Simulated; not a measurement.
The slice is one period of a {100} plane through atoms; its size isn't given.

Computed with PBEsol (plane waves to 420 eV, PAW, scalar-relativistic). Inside the PAW spheres the values are not all-electron values, and peaks at nuclei hang on which shells count as valence.

```
|999999887766553322000000000000002233556677889999|
|999999887766443322110000000000112233446677889999|
|888888776655442222111111111111112222445566778888|
|887777665544332222222222222222222222334455667777|
|666666554433332222223333333333222222333344556666|
|555544443333223333334444444444333333223333444455|
|333333222222333344445555665555444433332222223333|
|222222222222334455666677777766665544332222222222|
|000011112222334466777788888877776644332222111100|
|000000112233445566778899999988776655443322110000|
|000000112233445577889999999999887755443322110000|
|000000112233446677889999999999887766443322110000|
|000000112233445577889999999999887755443322110000|
|000000112233445566778899999988776655443322110000|
|000011112222334466777788888877776644332222111100|
|222222222222334455666677777766665544332222222222|
|333333222222333344445555665555444433332222223333|
|555544443333223333334444444444333333223333444455|
|666666554433332222223333333333222222333344556666|
|887777665544332222222222222222222222334455667777|
|888888776655442222111111111111112222445566778888|
|999999887766443322110000000000112233446677889999|
|999999887766553322000000000000002233556677889999|
|999999888866553322000000000000002233556688889999|
```
Scale: ten equal steps from -1.15 (start of '0') to 0.88 (end of '9'), in the order '0123456789'. Values: log₁₀ of the valence density in e/Å³. The map has 24 points along u (two characters each, u = 0 at the left) and 24 along v (v = 0 in the bottom row). The scale is logarithmic, as a density can span decades between atoms and voids.

```
|xxxxxxxx9999773300000000000000000033779999xxxxxx|
|xxxxxx99999966220000000000000000002266999999xxxx|
|xxxx999999884411000011222222110000114488999999xx|
|999999998855110000113355555533110000115588999999|
|999999885522000011446677777766441100002255889999|
|887766441100001144668888888888664411000011446677|
|443322110000114477889999999999887744110000112233|
|000000000011447788999999999999998877441100000000|
|0000000011446688999999xxxxxx99999988664411000000|
|00000011336688999999xxxxxxxxxx999999886633110000|
|000000225577889999xxxxxxxxxxxxxx9999887755220000|
|000000225577889999xxxxxxxxxxxxxx9999887755220000|
|000000225577889999xxxxxxxxxxxxxx9999887755220000|
|00000011336688999999xxxxxxxxxx999999886633110000|
|0000000011446688999999xxxxxx99999988664411000000|
|000000000011447788999999999999998877441100000000|
|443322110000114477889999999999887744110000112233|
|887766441100001144668888888888664411000011446677|
|999999885522000011446677777766441100002255889999|
|999999998855110000113355555533110000115588999999|
|xxxx999999884411000011222222110000114488999999xx|
|xxxxxx99999966220000000000000000002266999999xxxx|
|xxxxxxxx9999773300000000000000000033779999xxxxxx|
|xxxxxxxx9999884400000000000000000044889999xxxxxx|
```
Scale: ten equal steps from 0.03 (start of '0') to 0.86 (end of '9'), in the order '0123456789'. Values: electron localisation function (ELF). The map has 24 points along u (two characters each, u = 0 at the left) and 24 along v (v = 0 in the bottom row). Points within 0.5 Å of a nucleus are blanked (x), as the pseudised field means little there.

### Question
Which relaxed crystal do these maps come from?
A) CoO (rock salt)
B) SrO (rock salt)
C) hypothetical YSi (rock salt)
D) CaO (rock salt)

### Answer
D, CaO (rock salt). Atoms on the slice: O at (0.50, 0.50); Ca at (0.00, 0.00)

All were relaxed with their symmetry unable to fall. CoO is run spin-polarised and with no Hubbard U; the real compound is an antiferromagnetic insulator, a state that this run doesn't describe. Relaxed CoO ends ferromagnetic. YSi is run without spin polarisation. YSi was placed on the rocksalt prototype; in this space group it isn't among the measured cells at hand, so it is a hypothetical phase, unless it forms under other conditions. Other magnetic orders were not checked, so this need not be the ground state. (This holds for the magnetic or f-shell members.)
